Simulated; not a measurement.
All numbers are computed, without spin polarisation but where a row says otherwise.

```
CELL_PARAMETERS angstrom
2.09779 -6.06216 0.00000
2.09779 6.06216 0.00000
0.00000 0.00000 4.42834
ATOMIC_POSITIONS crystal
In 0.39243 0.60757 0.25789
In 0.60757 0.39243 0.75789
Cl 0.16042 0.83958 0.25811
Cl 0.83958 0.16042 0.75811
```

The base run's other keys:
```yaml
kpoints:
  mp_grid: { grid: [4, 4, 4] }
hamiltonian:
  xc: hse06
scf:
  occupations: { method: fixed }
  n_extra_bands: 5
```

It takes 16 iterations with 2217 plane waves at 420 eV and 21 k points, and leaves a mean stress of +1.65 GPa. The gap over this mesh is 1.623 eV. It ran on 4 threads of Intel(R) Xeon(R) 6975P-C (Granite Rapids), on a shared host.

Outcomes, with energy and stress as changes against the base:
```tsv
setting	outcome	ΔF (meV/atom)	Δ mean stress (GPa)	gap on the mesh (eV)	iterations	wall time
PBE hybrid, exx coeff 1.0, omega 0.1 1/Å	converged	–	-1.0	4.008	21	37 s
PBE hybrid, exx coeff 0.35, omega 0.2078 1/Å	converged	–	-0.1	1.792	16	27 s
PBE hybrid, exx coeff 0.15, omega 0.1 1/Å	converged	–	+0.1	1.612	13	24 s
scf.mixing.preconditioner: kerker	converged	0.0	0.0	1.623	16	24 s
```
A dash marks a value that wasn't obtained or can't be compared. Stress is positive in compression. The base took 25 s.

- PBE hybrid, exx coeff 1.0, omega 0.1 1/Å. That is 100 % exact exchange, screened with ω = 0.1 1/Å, against HSE06's 25 % screened at 0.208 1/Å. The mean stress moves by -1.0 GPa and the gap on the mesh by +2.385 eV (to 4.008). Totals of different functionals aren't comparable. The program warns that on this mesh the truncation of the exchange isn't bounded, so part of the change can be an error of the mesh.
- PBE hybrid, exx coeff 0.35, omega 0.2078 1/Å. That is 35 % exact exchange, screened with ω = 0.2078 1/Å, against HSE06's 25 % screened at 0.208 1/Å. The mean stress moves by -0.1 GPa and the gap on the mesh by +0.169 eV (to 1.792). Totals of different functionals aren't comparable.
- PBE hybrid, exx coeff 0.15, omega 0.1 1/Å. That is 15 % exact exchange, screened with ω = 0.1 1/Å, against HSE06's 25 % screened at 0.208 1/Å. The mean stress moves by +0.1 GPa and the gap on the mesh by -0.010 eV (to 1.612). Totals of different functionals aren't comparable. The program warns that on this mesh the truncation of the exchange isn't bounded, so part of the change can be an error of the mesh.

Within 1 meV an atom, 0.1 GPa and 0.005 eV of the base stay: scf.mixing.preconditioner: kerker.

The runs are scalar-relativistic, without spin-orbit coupling.

The stress of a hybrid is loosely converged in these runs.

The meshes of the hybrids are coarse, so their gaps aren't converged to the digits shown.
